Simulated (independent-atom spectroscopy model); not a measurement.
# X-ray reflectivity of SiO₂ / MoS₂ / Rh / GaN

Calculated: specular X-ray reflectivity by Parratt recursion with Névot-Croce roughness and Henke factors; no beam divergence or background; θ is the grazing angle of incidence, not 2θ. Photon energy 10000 eV; layers from the top.

| layer | density (g/cm³) | thickness (nm) | roughness of its top (nm) |
| --- | --- | --- | --- |
| SiO₂ | 1.87 | 9.01 | 0.4 |
| MoS₂ | 4.75 | 3.39 | 0.48 |
| Rh | 11.61 | 2.72 | 0.18 |
| GaN | 6.15 | substrate | 0.56 |

```csv
θ (°),log₁₀ R
0.1,-0.01
0.15,-0.01
0.2,-0.03
0.25,-0.08
0.3,-0.55
0.35,-0.73
0.4,-0.96
0.45,-1.32
0.5,-1.75
0.55,-1.91
0.6,-1.93
0.65,-2.10
0.7,-2.38
0.75,-2.53
0.8,-2.46
0.85,-2.45
0.9,-2.59
0.95,-2.85
1,-3.12
1.05,-3.22
1.1,-3.28
1.15,-3.42
1.2,-3.70
1.25,-4.12
1.3,-4.59
1.35,-4.66
1.4,-4.42
1.45,-4.30
1.5,-4.36
1.55,-4.60
1.6,-4.83
1.65,-4.64
1.7,-4.42
1.75,-4.37
1.8,-4.47
1.85,-4.60
1.9,-4.60
1.95,-4.51
2,-4.49
2.05,-4.56
2.1,-4.72
2.15,-4.88
2.2,-4.92
2.25,-4.91
2.3,-4.95
2.35,-5.08
2.4,-5.26
2.45,-5.38
2.5,-5.38
2.55,-5.35
2.6,-5.37
2.65,-5.47
2.7,-5.58
2.75,-5.61
2.8,-5.58
2.85,-5.55
2.9,-5.59
2.95,-5.66
3,-5.74
3.05,-5.76
```

The reflectivity stays below one half from 0.3° on. Away from its ends the grid shows 6 minima deeper than 0.02 in log₁₀ R, and log₁₀ R is -5.8 at 3.05°.
